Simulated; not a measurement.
## TiSe: relaxation

Input:

```yaml
crystal:
  lattice:
    - [3.75141958, 0.0, 0.0]
    - [-1.87570929, 3.24882589, 0.0]
    - [0.0, 0.0, 5.48803739]
  atoms:
    - { symbol: Ti, position: [0.0, 0.0, 0.0] }
    - { symbol: Ti, position: [0.0, 0.0, 0.5] }
    - { symbol: Se, position: [0.33333, 0.66667, 0.25] }
    - { symbol: Se, position: [0.66666, 0.33333, 0.75] }
  symmetry: { tolerance: 0.0003 }
kpoints:
  mp_grid: { grid: [10, 10, 6], shift: [0, 0, 0] }
magnetization:
  spin_polarized: false
scf:
  occupations: { method: fermi_dirac }
  lower_state_search: "off"
hamiltonian:
  pseudopotentials: { kind: paw }
  xc: r2scan
  hubbard:
    projectors: all-electron-ortho-atomic
    sites: [{ species: Ti, l: d, u: 7.04, j: 0.75 }]
basis:
  ecutwfc: 500
  fft_grid_basis: typed
relax:
  max_steps: 40
  cell: { p_target: 0.0 }
output:
  forces: true
  stress: true
  eigenvalues: true
  bader: true
  populations: true
  elf: true
  write_potential: true
  volumetric_format: npy
  dos:
    e_range: [-12, 8]
    de: 0.05
    projected: { site_lists: { Se: [Se], Ti: [Ti] } }
  write_density: true
checkpoint:
  read: saved_state
```

Run with:

```bash
dft run input.yaml --threads 2 --pin off --max-ram 3584MiB --backend cpu --events-out ev --progress --plain --runs-dir out
```

Origin of the cell: a known structure type with other elements, at an estimated volume, so it need not be a known compound.

The smearing width isn't typed, so it takes its default of 0.1 eV.

The saved state is a converged single point of the same cell.

Steps («new basis» is an SCF on plane waves selected anew at the same cell):

| step | ΔF (meV/atom) | max force component (eV/Å) | P (GPa) | volume (Å³) | SCF iterations | step was |
| --- | --- | --- | --- | --- | --- | --- |
| 1 | 0.0 | 0.000 | 35.75 | 66.89 | 7 | accepted |
| 2 | -348.2 | 0.000 | 19.30 | 74.95 | 8 | accepted |
| 3 | -523.0 | 0.000 | 7.70 | 83.22 | 8 | accepted |
| 4 | -570.0 | 0.000 | 1.48 | 89.64 | 7 | accepted |
| 5 | -572.0 | 0.000 | -0.11 | 91.81 | 6 | accepted |
| 6 | -572.1 | 0.000 | 0.00 | 91.61 | 5 | accepted |
| 7 | -574.9 | 0.000 | 0.03 | 91.61 | 8 | new basis |

Before:

Space group P6_3/mmc (No. 194); the run's cell has a = 3.751 Å, b = 3.751 Å, c = 5.488 Å, α = 90.00°, β = 90.00°, γ = 120.00°. Shortest distances: Se–Ti 2.56 Å, Ti–Ti 2.74 Å, Se–Se 3.50 Å.

After:

Space group P6_3/mmc (No. 194); the run's cell has a = 4.092 Å, b = 4.092 Å, c = 6.316 Å, α = 90.00°, β = 90.00°, γ = 120.00°. Shortest distances: Se–Ti 2.84 Å, Ti–Ti 3.16 Å.

```
CELL_PARAMETERS angstrom
4.09233 0.00000 0.00000
-2.04616 3.54406 0.00000
0.00000 0.00000 6.31645
ATOMIC_POSITIONS crystal
Ti 0.00000 0.00000 0.00000
Ti 0.00000 0.00000 0.50000
Se 0.33333 0.66667 0.25000
Se 0.66667 0.33333 0.75000
```

```
Free energy lowered by  : 574.9 meV/atom
Volume change           : 36.96 %
Final pressure          : 0.03 GPa
Relaxation steps listed : 7
```

Caveats: the relaxation held the start's symmetry, so the end may be a saddle point.

It ran for 110 s on 2 threads of Arm Neoverse V1 (shared host), peak memory 0.84 GiB, from a saved density.
